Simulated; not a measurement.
Consider the following.

C12Be4O13:
```cif
data_C96Be32O104
_chemical_formula_sum 'O104 Be32 C96'
_space_group_name_H-M_alt 'Fm-3m'
_space_group_IT_number 225
_space_group_name_Hall '-F 4 2 3'
_cell_length_a 20.93591
_cell_length_b 20.93591
_cell_length_c 20.93591
_cell_angle_alpha 90.000
_cell_angle_beta 90.000
_cell_angle_gamma 90.000
loop_
_atom_site_label
_atom_site_type_symbol
_atom_site_symmetry_multiplicity
_atom_site_Wyckoff_symbol
_atom_site_fract_x
_atom_site_fract_y
_atom_site_fract_z
_atom_site_occupancy
O1 O 8 c 0.25000 0.25000 0.25000 1
Be1 Be 32 f 0.29730 0.29730 0.29730 1
O2 O 96 k 0.21203 0.21203 0.37420 1
C1 C 48 g 0.09807 0.25000 0.25000 1
C2 C 48 g 0.02893 0.25000 0.25000 1
```
(The calculation used a cell of 58 atoms; values per cell refer to that cell.)

This is the PBE+D3(BJ)-relaxed structure.

**Question.** All from plane-wave PAW PBE+D3(BJ), unless another level is named. Give the Bader charges.

**Answer.** O -1.73 to -1.26, Be +1.74, C -0.07 to +1.72 e.

A made-up cell: these elements were put on the sites of a structure type; neither database checked (COD, Materials Project) lists it. Whether it is the stable phase at ambient conditions was not checked. Symmetry was held in the PBE+D3(BJ) relaxation; its stability against distortions is not shown here.

Potentials: the later of the program's two PAW sets.
